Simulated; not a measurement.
MgGeN2:
```xyz
16
Lattice="5.5016 0.0000 0.0000 0.0000 6.6246 0.0000 0.0000 0.0000 5.1769" Properties=species:S:1:pos:R:3 pbc="T T T"
Mg     3.2159     5.8079     5.1760
Mg     2.2856     0.8167     2.5875
Mg     5.0364     2.4956     2.5875
Mg     0.4651     4.1289     5.1760
Ge     0.4047     0.8338     0.0379
Ge     5.0969     5.7907     2.6264
Ge     2.3461     4.1461     2.6264
Ge     3.1555     2.4784     0.0379
N      3.3019     5.6724     2.0994
N      2.1997     0.9521     4.6878
N      4.9505     2.3601     4.6878
N      0.5511     4.2644     2.0994
N      3.0792     2.6046     1.9017
N      2.4224     4.0200     4.4901
N      5.1732     5.9169     4.4901
N      0.3284     0.7077     1.9017
```

Cartesian axes are those of the cell as given.

### Question
Give the proper piezoelectric stress tensor with relaxed ions from DFT-PBEsol with PAW potentials.

### Answer
In C/m², rows x, y, z, Voigt columns; mesh uncertainty up to 0.00.
```
 0.00   0.00   0.00   0.00  -0.44   0.00
 0.00   0.00   0.00  -0.32   0.00   0.00
-0.51  -0.67   1.28   0.00   0.00   0.00
```

The elastic tensor of the same run (GPa):

```
 265   124  75.9   0.0   0.0   0.0
 124   260  98.7   0.0   0.0   0.0
75.9  98.7   271   0.0   0.0   0.0
 0.0   0.0   0.0  91.6   0.0   0.0
 0.0   0.0   0.0   0.0  70.3   0.0
 0.0   0.0   0.0   0.0   0.0  98.1
```

### Question
Convert to strain constants d = e·S.

### Answer
In pC/N:
```
 0.0   0.0   0.0   0.0  -6.2   0.0
 0.0   0.0   0.0  -3.5   0.0   0.0
-1.9  -4.3   6.8   0.0   0.0   0.0
```

Space group Pna2_1. The cell was relaxed with PBEsol under the symmetry of its start. Signs of piezoelectric constants follow the polarity of the cell as given.

Potentials: the later of the program's two PAW sets.
